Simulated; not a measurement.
PaS (zincblende structure)

Method: PBEsol, scalar-relativistic; collinear spin; PAW, 420 eV, Γ-centred 10×10×10 mesh, 0.05 eV Gaussian smearing; PAW files: the program's generated set soft_2.

```
Pa S
1.0
     0.00000    3.03821    3.03821
     3.03821    0.00000    3.03821
     3.03821    3.03821    0.00000
Pa S
1 1
Direct
  0.00000 0.00000 0.00000
  0.25000 0.25000 0.25000
```

This is a trial structure: such lanthanide and actinide compounds mostly take the rock-salt structure.

Magnetic state: ferromagnetic, site spin moments Pa 0.65 μB.

**Question.** Which orbitals carry the states at the Fermi level, and how many states are there?

**Answer.** Within 0.1 eV of it: Pa 5f 75 %, Pa 6d 21 % (shares among the projected shells). The Fermi level sits on a steep edge: the density of states is 3.7, 4.9 and 8.9 states/eV per cell at −0.1, 0 and +0.1 eV.

Density of states (tetrahedra, averaged over 0.3 eV; states/eV per cell of 2 atoms; energy in eV from the Fermi level; projections on Löwdin-orthogonalised atomic orbitals, summed over sites):

```csv
E,total,Pa 5f up,Pa 5f down,S 3p,Pa 6d up,Pa 6d down
-6.10,0.1,0.0,0.0,0.1,0.0,0.0
-5.80,1.0,0.0,0.0,0.6,0.2,0.1
-5.50,2.3,0.1,0.0,1.4,0.3,0.2
-5.20,3.2,0.1,0.1,2.0,0.3,0.3
-4.90,2.4,0.1,0.1,1.5,0.3,0.3
-4.60,4.6,0.1,0.1,3.0,0.6,0.6
-4.30,3.3,0.1,0.1,2.2,0.3,0.4
-4.00,2.2,0.1,0.1,1.6,0.1,0.2
-3.70,0.8,0.0,0.1,0.6,0.0,0.1
-3.40,0.0,0.0,0.0,0.0,0.0,0.0
-3.10,0.0,0.0,0.0,0.0,0.0,0.0
-2.80,0.0,0.0,0.0,0.0,0.0,0.0
-2.50,0.0,0.0,0.0,0.0,0.0,0.0
-2.20,0.0,0.0,0.0,0.0,0.0,0.0
-1.90,0.0,0.0,0.0,0.0,0.0,0.0
-1.60,0.0,0.0,0.0,0.0,0.0,0.0
-1.30,0.0,0.0,0.0,0.0,0.0,0.0
-1.00,0.1,0.1,0.0,0.0,0.0,0.0
-0.70,1.9,0.4,0.0,0.0,1.1,0.0
-0.40,3.6,1.0,0.3,0.1,0.7,1.1
-0.10,5.3,2.6,0.7,0.1,0.8,0.6
0.20,9.8,5.6,2.4,0.1,0.4,1.0
0.50,10.9,5.0,5.0,0.0,0.2,0.5
0.80,8.5,4.1,3.9,0.1,0.2,0.1
1.10,7.1,1.5,4.7,0.1,0.5,0.2
1.40,4.7,0.5,2.9,0.2,0.5,0.5
1.70,2.5,0.4,0.7,0.1,0.7,0.5
2.00,2.5,0.3,0.4,0.1,0.9,0.7
2.30,2.2,0.2,0.3,0.1,0.5,0.9
2.60,2.3,0.3,0.2,0.2,0.8,0.5
2.90,2.9,0.3,0.3,0.3,0.7,0.7
3.20,1.8,0.1,0.3,0.2,0.1,0.8
3.50,0.5,0.0,0.1,0.1,0.0,0.1
3.80,0.1,0.0,0.0,0.0,0.0,0.0
```

No spin–orbit coupling, a notable omission for heavy elements. The run wasn't fully tested for a lower electronic state. Site moments are of spin, integrated over atomic spheres. Only parallel moments were tried, so the real magnetic order may be another.

Time and hardware: a run of the calculation behind this (2 atoms in its input, 3 SCF iterations) took 22 s of wall time on 4 threads of Arm Neoverse N1, with a peak memory of 0.49 GiB. Command: `dft run input.yaml --threads 4 --pin off --max-ram 4096MiB --backend cpu --events-out ev --progress --plain --runs-dir out`. The host was shared, so the time is rough. The program was a development build.
